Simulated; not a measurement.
The cell below belongs to a search over invented structures; it isn't taken from experiment.

Input and command of a plane-wave DFT calculation:

```yaml
crystal:
  lattice:
    - [8.5272037383, 0.0, 0.0]
    - [-4.2636018691, 7.3847750606, 0.0]
    - [0.0, 0.0, 3.5940363779]
  atoms:
    - { symbol: Ta, position: [0.6666666667, 0.3333333333, 0.0] }
    - { symbol: I, position: [0.8131106253, 0.1868893747, 0.5] }
    - { symbol: I, position: [0.8131106253, 0.6262212505, 0.5] }
    - { symbol: I, position: [0.3737787495, 0.1868893747, 0.5] }
basis:
  ecutwfc: 500
kpoints:
  mp_grid: { grid: [6, 6, 10] }
hamiltonian:
  xc: r2scan
scf:
  occupations: { method: gaussian, width: 0.1 }
output:
  forces: true
  stress: true
  eigenvalues: true
```

```bash
dft run input.yaml --threads 1 --pin off --max-ram 2560MiB --backend cpu --events-out ev --progress --plain --runs-dir out
```

Processor: Arm Neoverse N1, 1 thread, on a host shared with other jobs.

Problem. Estimate time, memory and problem size.

Solution. About 2.4 min, peak memory 0.98 GiB. It solves 39 bands at 42 k points (after reduction by symmetry) with about 5773 plane waves, in 9 SCF iterations.
